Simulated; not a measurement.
**AcBi in the rocksalt structure**

Method: PBE, scalar-relativistic; no spin polarisation; PAW, 600 eV, Γ-centred 10×10×10 mesh, 0.05 eV Gaussian smearing; PAW files: the program's generated set soft_2.

```
CELL_PARAMETERS angstrom
0.00000 3.45076 3.45076
3.45076 0.00000 3.45076
3.45076 3.45076 0.00000
ATOMIC_POSITIONS crystal
Ac 0.50000 0.50000 0.50000
Bi 0.00000 0.00000 0.00000
```

The cell came from substitution into a structure type; no database entry of this phase was matched, which doesn't show that none exists.

The cell above was scaled in volume, its shape and atoms being fixed by the lattice's symmetry. Energies are counted from the cell above.

```tsv
V (Å³/atom)	ΔE (meV/atom)	P from the stress (GPa)
38.831	18.59	2.78
39.447	9.54	1.94
40.269	2.29	0.91
41.091	0.00	-0.01
41.913	2.17	-0.83
42.734	8.36	-1.58
43.967	24.35	-2.56
45.200	47.36	-3.40
```

Task: Do the energies and the pressures agree? Compare −ΔE/ΔV between neighbouring points (1 meV/Å³ = 0.1602 GPa) with the mean of their pressures.

Result: 
```csv
interval (Å³/atom),−ΔE/ΔV (GPa),mean P (GPa)
38.83 to 39.45,2.4,2.4
39.45 to 40.27,1.4,1.4
40.27 to 41.09,0.4,0.5
41.09 to 41.91,-0.4,-0.4
41.91 to 42.73,-1.2,-1.2
42.73 to 43.97,-2.1,-2.1
43.97 to 45.20,-3.0,-3.0
```
They differ by 0.01 GPa at most.

Task: What do the two routes give for V0, B0 and B0′?

Result: A third-order Birch–Murnaghan fit of the energies: V0 = 41.09 Å³/atom, B0 = 44 GPa, B0′ = 4.2. A polynomial of P in ln V, with B = −dP/d ln V at P = 0: V0 = 41.08 Å³/atom, B0 = 44 GPa, B0′ = 4.3.

B0·V0 = 43.5 GPa × 41.09 Å³ = 11.17 eV/atom sets the scale: near the minimum ΔE ≈ ½ B0 V0 x², with x = V/V0 − 1, and a pressure of 0.4 GPa squeezes the volume by about 1 %. At the ends of the curve: x = −5.5 % predicts 16.9 meV/atom and the run gives 18.6; x = +10.0 % predicts 55.9 meV/atom and the run gives 47.4. The curve is steeper than the parabola on the compressed side and flatter on the expanded side: the bulk modulus rises with pressure.

Scalar-relativistic only: spin–orbit splittings of the heavy atoms' levels are missing. The run is a metal.

Run times: 8 of the runs behind this (PBE single point; inputs of 2 atoms) took 4.1 to 20 s of wall time each (median 5.7 s), on 2 threads (processor not recorded). The program was a development build.
